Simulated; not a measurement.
The relaxed structure here is a generated cell of CoO: the first start was made by placing the elements on the sites of a structure type, and the end was not matched to a known phase here, so it may be hypothetical. Known forms of CoO include space group No. 225.

A relaxed structure of CoO. Space group P6₃/mmc (No. 194), NiAs type. These are PBEsol (plane waves to 420 eV, PAW, scalar-relativistic) values and carry that method's errors.

```cif
data_Co2O2
_chemical_formula_sum 'Co2 O2'
_space_group_name_H-M_alt 'P 1'
_space_group_IT_number 1
_cell_length_a 2.75109
_cell_length_b 2.75109
_cell_length_c 5.34372
_cell_angle_alpha 90.000
_cell_angle_beta 90.000
_cell_angle_gamma 120.000
loop_
_space_group_symop_operation_xyz
  'x, y, z'
loop_
_atom_site_label
_atom_site_type_symbol
_atom_site_fract_x
_atom_site_fract_y
_atom_site_fract_z
_atom_site_occupancy
Co1 Co 0.00000 0.00000 0.50000 1
Co2 Co 0.00000 0.00000 0.00000 1
O1 O 0.33333 0.66667 0.75000 1
O2 O 0.66667 0.33333 0.25000 1
```

Give the magnetic moment at the level PBEsol.

Net 0.00 μB/atom, antiferromagnetic.

Spin state reached: antiferromagnetic (net 0.00 μB/atom), from parallel starting moments; other spin orders were not run from this start. The d or f electrons are treated with no Hubbard U. A magnetic insulating state can be missed without it.

It was reached from a disturbed copy of a Pm-3m (No. 221) cell (CsCl type), against which it lies -0.42 eV/atom.
